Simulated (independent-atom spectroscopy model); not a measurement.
Calculated for a thin film: kinematic factor at the mean atomic weight, Rutherford cross section in the laboratory frame with L'Ecuyer screening, area = atoms × cross section. Energy loss, isotope splitting and nuclear resonances are left out, resolution is ideal, and atoms about as light as the ion give no peak. Conditions: 2 MeV ⁴He ions, scattering angle 120°.

Problem. Which composition gives this spectrum?

```csv
energy (keV),relative intensity
927,4.7
1607,8.2
1780,26.4
1846,100.0
```

In this model the signal per atom, relative to the largest, is 0.0157 for the peak at 927, 0.163 for the peak at 1607, 0.529 for the peak at 1780, 1.00 for the peak at 1846.

A. Sm₂Mn₃RhO₁₂
B. Sm₂Mn₃RhO₄
C. Sm₂Mn₂RhO₆
D. Sm₂MnRhO₆

Solution. D. Assignments: 927 O, 1607 Mn, 1780 Rh, 1846 Sm. Intensity over signal per atom gives O 4.7/0.0157 ≈ 300, Mn 8.2/0.163 ≈ 50, Rh 26.4/0.529 ≈ 50, Sm 100.0/1.00 ≈ 100, in the ratio 6 : 1 : 1 : 2.
